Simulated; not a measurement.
Sn: Ni on the Sn sites

Level of theory: DFT PBEsol, scalar-relativistic, plane waves, PAW.

Starting point, cell and atoms relaxed:

```xyz
8
Lattice="6.5407 0.0000 0.0000 0.0000 -6.5407 0.0000 0.0000 0.0000 -6.5407" Properties=species:S:1:pos:R:3 pbc="T T T"
Sn    0.0000    0.0000    0.0000
Sn    3.2704   -3.2704    0.0000
Sn    3.2704    0.0000   -3.2704
Sn    0.0000   -3.2704   -3.2704
Sn    1.6352   -1.6352   -1.6352
Sn    4.9055   -4.9055   -1.6352
Sn    4.9055   -1.6352   -4.9055
Sn    1.6352   -4.9055   -4.9055
```

Ni takes some of the 8 Sn sites (atoms counted from 1 in the order above); cell and atoms are relaxed within the symmetry of each ordered start. The mixing energy is per mixed site over the two end members in this structure and cell, which needn't be the stable phases, so a gain doesn't show that the mixture is stable. These are small ordered cells, not random alloys.

Starting moments were lost in some runs.

End members: Sn at 34.98 Å³/atom and Ni at 15.69 Å³/atom.

Question: Do Sn and Ni mix with a gain or a cost in energy here?

Answer: With a gain in all cells computed: -248.6 meV/site at x = 0.500 (sites 1 2 3 4), -83.2 meV/site at x = 0.875 (sites 2 3 4 5 6 7 8).

Question: How well does Vegard's rule hold for the volume?

Answer: The excess over the straight line is -10.48 % at x = 0.500, -5.54 % at x = 0.875.

Cost: 4 runs of about 8.3 core-minutes in all, on Intel Xeon 6975P-C (Granite Rapids) (shared hosts).